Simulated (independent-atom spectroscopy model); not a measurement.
# La₂MgGeO₆: microprobe k-ratios

Material: La₂MgGeO₆, density 6.685 g/cm³ (from a cell in the Crystallography Open Database). k-ratios are calculated against notional pure-element standards by Monte Carlo with 8000 tracks; absorption is included, secondary fluorescence is not, and H to Be give no line. Absorption of lines under 1 keV comes from tables that are poor there, so their k-ratios are uncertain by tens of per cent; lines near an edge of the matrix are ill-defined too.

Input settings:

```yaml
task: "epma"
elements: ["La", "Mg", "Ge", "O"]
counts: [2, 1, 1, 6]
density: 6.685   # g/cm^3
beam_energy: 15.0   # keV
take_off_angle: 40   # deg
```

Beam 15 keV at normal incidence, take-off angle 40°.

```tsv
line	mass share (%)	k-ratio	k / mass fraction	escaping fraction	mean depth (nm)
La Lα	59.0	0.516	0.87	0.95	220
Mg Kα	5.2	0.0225	0.44	0.32	270
Ge Lα	15.4	0.0720	0.47	0.34	270
O Kα	20.4	0.143	0.70	0.37	290
```

Run: 0.72 s of CPU time on 1 thread of Intel(R) Xeon(R) Processor @ 2.60GHz (shared host), peak memory 0.87 GiB. The time includes the standards where they had not yet been cached.
